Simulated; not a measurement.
AlNi₃ (Cu3Au type, space group No. 221) under volume change, PBEsol (plane waves, PAW), scaled uniformly.

| V (Å³/atom) | E − E(relaxed) (meV/atom) | P (GPa) |
|---|---|---|
| 9.916 | 66.5 | 23.72 |
| 10.243 | 27.8 | 14.46 |
| 10.569 | 6.5 | 6.62 |
| 10.896 | 0.0 | -0.01 |
| 11.223 | 5.9 | -5.63 |
| 11.550 | 22.4 | -10.38 |
| 11.877 | 47.8 | -14.41 |

Q: What does a third-order Birch–Murnaghan fit give for V₀, B₀ and B′?

A: V₀ = 10.90 Å³/atom, B₀ = 203 GPa, B′ = 4.5.

Space group Pm-3m (Cu3Au type). The PBEsol relaxation kept the symmetry of its start. Spin order of the final state: ferromagnetic, the only order run, not a proven ground state.

Potentials: the earlier of the program's two PAW sets. The files were generated under PBE; for other functionals the program regenerates the frozen cores, and for LDA and PBEsol the local potential too.
